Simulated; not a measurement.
Given:

YNbN₃:
```
YNbN3
1.0
    4.01089     0.00000     0.00000
    0.00000     4.01089     0.00000
    0.00000     0.00000     4.01089
Y Nb N
1 1 3
Direct
  0.00000   0.00000   0.00000
  0.50000   0.50000   0.50000
  0.50000   0.50000   0.00000
  0.50000   0.00000   0.50000
  0.00000   0.50000   0.50000
```

This is the PBEsol-relaxed structure.

Question: All from the unnamed program at the PBEsol level (PAW), unless another level is named. Give the Hill bulk and shear moduli.

Answer: 210 and 87.5 GPa.

Question: What about the highest zone-centre frequency?

Answer: 693 cm^-1.

Space group Pm-3m (cubic perovskite). The start of the workflow was typed in or built on a structure type; neither database checked (COD, Materials Project) lists it. Its standing as an ambient phase is unchecked. Symmetry was held in the PBEsol relaxation. At this level the phase is dynamically unstable (imaginary phonons). The workflow began spin-polarised and lost its moments. As this level gives no gap, shear constants depend on the k-mesh and smearing (Fermi–Dirac, 0.1 eV here). As this level gives no gap, phonon frequencies hold no LO–TO term and depend on the k-mesh and smearing (Fermi–Dirac, 0.1 eV here).

Potentials: the earlier of the program's two PAW sets. The files were generated under PBE; for other functionals the program regenerates the frozen cores, and for LDA and PBEsol the local potential too.
